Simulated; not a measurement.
# ZrIr, first-principles data

ZrIr:
```yaml
crystal:
  lattice:
    - [0.00000, 2.68140, 2.68140]
    - [2.68140, 0.00000, 2.68140]
    - [2.68140, 2.68140, 0.00000]
  atoms:
    - { symbol: Ir, position: [0.00000, 0.00000, 0.00000] }
    - { symbol: Zr, position: [0.50000, 0.50000, 0.50000] }
```

Space group Fm-3m (No. 225), rock salt; conventional cell a = 5.3628 Å, b = 5.3628 Å, c = 5.3628 Å, α = 90.00°, β = 90.00°, γ = 90.00°.

Method: DFT-PBEsol with PAW potentials. Geometry: relaxed at this level of theory. Other levels are named where they apply.

Cell and energy:

| Property | Result |
|---|---|
| Volume per atom | 19.28 Å³ |
| Density | 12.21 g/cm³ |
| Formation energy from the elements (no fitted shifts) | -0.43 eV/atom |

Electronic structure:

| Property | Value |
|---|---|
| Electronic character | metallic (no gap) |
| Density of states at the Fermi level | 0.47 states/eV per atom (mean over ±0.08 eV) |
| Gap with spin–orbit coupling | none (metallic) |

Mechanics:

| Property | Value |
|---|---|
| Bulk modulus (Birch–Murnaghan fit) | 170 GPa |
| Pressure derivative B′ | 4.3 |
| Elastic constants (relaxed ions, GPa) | C11 = 317, C12 = 96.2, C44 = 7.3 |
| Mechanical stability | stable (all eigenvalues of C positive) |

Phonons:

| Quantity | Result |
|---|---|
| Highest zone-centre frequency | 158 cm⁻¹ |
| Zone-centre stability | no imaginary mode at Γ |

The start of the workflow was typed in or built on a structure type; neither database checked (COD, Materials Project) lists it. COD files the formula under space group No. 221, so this cell is another polymorph or a model. Whether it is the stable phase at ambient conditions was not checked. The cell was relaxed with PBEsol under the symmetry of its start. The run is not spin-polarised. As this level gives no gap, shear constants depend on the k-mesh and smearing (Fermi–Dirac, 0.1 eV here). As this level gives no gap, phonon frequencies hold no LO–TO term and depend on the k-mesh and smearing (Fermi–Dirac, 0.1 eV here). The references are the lowest solids computed at this level, not always the standard phases. Spin–orbit coupling is left out wherever it is not named.

Potentials: the earlier of the program's two PAW sets. The files were generated under PBE; for other functionals the program regenerates the frozen cores, and for LDA and PBEsol the local potential too.
